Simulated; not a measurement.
# Data sheet: Si3N4 (DFT)

Si3N4:
```
CELL_PARAMETERS angstrom
      7.62466     0.00000     0.00000
     -3.81233     6.60315     0.00000
      0.00000     0.00000     2.91047
ATOMIC_POSITIONS crystal
  Si 0.17396 0.76758 0.25000
  Si 0.40638 0.17396 0.75000
  Si 0.23242 0.40638 0.25000
  Si 0.82604 0.23242 0.75000
  Si 0.59362 0.82604 0.25000
  Si 0.76758 0.59362 0.75000
  N  0.33333 0.66667 0.25000
  N  0.66667 0.33333 0.75000
  N  0.33000 0.02963 0.25000
  N  0.30037 0.33000 0.75000
  N  0.97037 0.30037 0.25000
  N  0.67000 0.97037 0.75000
  N  0.69963 0.67000 0.25000
  N  0.02963 0.69963 0.75000
```

Space group P6_3/m (No. 176); conventional cell a = b = 7.625 Å, c = 2.910 Å, α = β = 90.00°, γ = 120.00°.

Method: plane-wave PAW PBEsol. Geometry: relaxed at this level of theory. Other levels are named where they apply.

### Cell and energy

```
Item                                                           Value
-----------------------------------------------------  -------------
Volume per atom                                             10.47 Å³
Density                                                   3.18 g/cm³
Formation energy from the elements (no fitted shifts)  -1.21 eV/atom
```

### Electronic structure

```
Property                                                                   Result
----------------------------------------  ---------------------------------------
Band gap                                                       4.19 eV (indirect)
Valence-band maximum                      on the Γ–A line, 33 % of the way from Γ
Conduction-band minimum                                                      at Γ
Smallest direct gap on the standard path                                  4.39 eV
Electron effective mass                      0.22, 1.4, 1.4 mₑ (principal values)
Hole effective mass                         0.82, 0.82, 1.8 mₑ (principal values)
HSE06 gap on the PBEsol cell                                              5.76 eV
```

### Mechanics

```
Property                                                                                       Value
--------------------------------------------  ------------------------------------------------------
Bulk modulus (Birch–Murnaghan fit)                                                           241 GPa
Pressure derivative B′                                                                           3.7
Elastic constants (relaxed ions, GPa)         C11 = 407, C12 = 190, C13 = 113, C33 = 532, C44 = 96.6
Mechanical stability                                          stable (all eigenvalues of C positive)
Hill bulk and shear moduli                                                           242 and 118 GPa
Young's modulus                                                                              304 GPa
Poisson's ratio                                                                                 0.29
Debye temperature from the elastic constants                                                   924 K
```

### Dielectric response

```
Property                                                                        Result
--------------------------------------------------------  ----------------------------
Electronic dielectric constant ε∞ (DFPT)                     4.29 (xx = yy), 4.37 (zz)
Static dielectric constant ε0 (ions relaxed, cell fixed)     8.28 (xx = yy), 8.24 (zz)
Born charges (a third of the trace)                       Si +3.37, N -2.55 to -2.52 e
```

### Phonons

```
Quantity                                                            Result
--------------------------------------------------  ----------------------
Highest zone-centre frequency (without LO–TO term)               129.0 meV
Zone-centre stability                               no imaginary mode at Γ
```

The cell was relaxed with PBEsol under the symmetry of its start. The references are the lowest solids computed at this level, not always the standard phases (solids in place of the gases).

Potentials: the later of the program's two PAW sets.
